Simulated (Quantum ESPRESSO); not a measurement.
Electric field gradients in TiO2

```
CELL_PARAMETERS angstrom
      2.70603    -2.70666     0.00000
      2.70603     2.70666     0.00000
     -2.63353     0.00000     4.79664
ATOMIC_POSITIONS crystal
  Ti 0.13411 0.86589 0.25000
  Ti 0.86589 0.13411 0.75000
  O  0.33122 0.08876 0.66715
  O  0.66878 0.91124 0.33285
  O  0.91124 0.66878 0.83285
  O  0.08876 0.33122 0.16715
```
The geometry is a computed Materials Project entry, not a measured one. It is TiO2 in C2/c; whether this form has been observed was not checked. Stability against distortions was not tested. Forces on the atoms reach 0.11 eV/Å at this level. The run has no spin polarisation.

Computed: field gradients by a PBE PAW density (pw.x of a modified build of Quantum ESPRESSO, JTH datasets) with the all-electron reconstruction of Petrilli and co-workers, 22.5 Ha, k-mesh 6×6×5 through Γ.

```tsv
site	site symmetry	Vzz (a.u.)	η_Q	∣C_Q∣ (MHz)
Ti (atoms 1, 2)	2	0.137	0.35	9.72 (⁴⁷Ti)
O (atoms 3, 4, 5, 6)	1	0.197	0.55	1.18 (¹⁷O)
```

Quadrupole moments taken as inputs (sizes, barn, from the tables of PySCF and pymatgen): ⁴⁷Ti 0.302, ¹⁷O 0.0256.

Principal values are ordered |Vxx| ≤ |Vyy| ≤ |Vzz|, η = (Vxx − Vyy)/Vzz, and C_Q = eQVzz/h is given by its size. Cores are frozen. Against all-electron runs on small test molecules, this scheme's |Vzz| missed by −2 to +6 % on O. Ti had no test against all-electron runs. Static lattice: thermal averaging is not included.
